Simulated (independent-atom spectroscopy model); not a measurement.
Simulated: angle-resolved photoelectron peak ratio of a uniform film on a substrate, with effective attenuation lengths from TPP-2M inelastic mean free paths (nominal band gaps) corrected for elastic scattering by the single-scattering albedo, Dirac-Hartree-Slater cross sections, magic-angle geometry in the dipole approximation. Angles are from the surface normal. Film Ni (8.47 g/cm³) on MgO (3.58 g/cm³), photon energy 5414.7 eV, peaks Ni 2s (film) and Mg 1s (substrate).

Attenuation lengths: 4.58 nm for the film peak in the film, 4.31 nm for the substrate peak in the film and 7.19 nm in the substrate.

Question: The model is R = R∞·[1 − exp(−d/(L_f cos θ))]/exp(−d/(L_s cos θ)), with L_f and L_s the lengths of the film and substrate peaks in the film, and R∞ = 1.214 the ratio of the two bulk signals. How thick is the film?

```
emission angle (°)  film/substrate ratio
                 0                  3.25
                10                  3.34
                20                  3.64
                30                  4.27
                40                  5.49
                45                  6.53
                50                  8.14
                55                  10.8
```

Answer: d = 5.7 nm. At normal emission 1 − exp(−d/L_f) = 0.712 and exp(−d/L_s) = 0.266, which gives R ≈ 3.25.
